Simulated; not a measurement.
TiPbO3 (P4mm), relaxed and computed with several functionals (plane waves, PAW).

```csv
functional,a (Å),c (Å),V (Å³/atom),gap (eV),ΔH_f (eV/atom)
PBE,3.839,4.780,14.09,1.97,-2.30
PBEsol,3.861,4.259,12.70,1.70,-2.34
r²SCAN,3.842,4.486,13.24,2.15,-2.52
```

Relaxed far from the usual cell of the phase: TiPbO3, P4mm (Ti on 1b, Pb on 1a, O on 1b, O on 2c) with PBE; TiPbO3, P4mm (Ti on 1b, Pb on 1a, O on 1b, O on 2c) with r²SCAN. All cells were relaxed under the symmetry of their starts (and spin orders); stability against distortions was not tested throughout. Rows with no word on spin ran without spin polarisation. Spin–orbit coupling is left out wherever it is not named.

Potentials: the later of the program's two PAW sets.

The program is a plane-wave DFT code.

Formation energies count from the lowest solids of the elements computed at the same level, not from gases.
